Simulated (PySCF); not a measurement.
A molecule has these computed properties:

```
Item                                                                                                  Result
------------------------------------------------------------------------------------------------  ----------
dipole moment (PBE0/def2-TZVPD, PySCF; gas phase, geometry B3LYP-D3(BJ)/def2-SVP)                     1.27 D
dipole moment (PBE/def2-TZVPD, PySCF; gas phase, geometry B3LYP-D3(BJ)/def2-SVP)                      1.13 D
mean static polarisability (M06-2X/def2-TZVPD, PySCF; gas phase, geometry B3LYP-D3(BJ)/def2-SVP)  75.8 bohr³
mean static polarisability (PBE/def2-TZVPD, PySCF; gas phase, geometry B3LYP-D3(BJ)/def2-SVP)     80.8 bohr³
dipole moment (M06-2X/def2-TZVPD, PySCF; gas phase, geometry B3LYP-D3(BJ)/def2-SVP)                   1.42 D
mean static polarisability (PBE0/def2-TZVPD, PySCF; gas phase, geometry B3LYP-D3(BJ)/def2-SVP)    77.3 bohr³
```

Task: Which substance is it?
A) Cl3Ge (SMILES [Cl][Ge]([Cl])[Cl], multiplicity 2)
B) H3Ge+ (SMILES [GeH3+], charge +1)
C) H3ClGe (SMILES [Cl][GeH3])
D) H2Ge (SMILES [GeH2])

Result: A, Cl3Ge (SMILES [Cl][Ge]([Cl])[Cl], multiplicity 2). The others differ: H3Ge+ (SMILES [GeH3+], charge +1) has mean static polarisability 22.9 bohr³ (PBE/def2-TZVPD, PySCF; gas phase, geometry r2SCAN-D4/def2-TZVPD) and mean static polarisability 22.3 bohr³ (M06-2X/def2-TZVPD, PySCF; gas phase, geometry r2SCAN-D4/def2-TZVPD); H2Ge (SMILES [GeH2]) has dipole moment 0.09 D (M06-2X/def2-TZVPD, PySCF; gas phase, geometry PBE0-D3(BJ)/def2-TZVPD) and mean static polarisability 38.2 bohr³ (M06-2X/def2-TZVPD, PySCF; gas phase, geometry PBE0-D3(BJ)/def2-TZVPD); H3ClGe (SMILES [Cl][GeH3]) has mean static polarisability 46.6 bohr³ (PBE0/def2-TZVPD, PySCF; gas phase, geometry PBE0-D3(BJ)/def2-TZVP) and dipole moment 1.98 D (PBE0/def2-TZVPD, PySCF; gas phase, geometry PBE0-D3(BJ)/def2-TZVP).
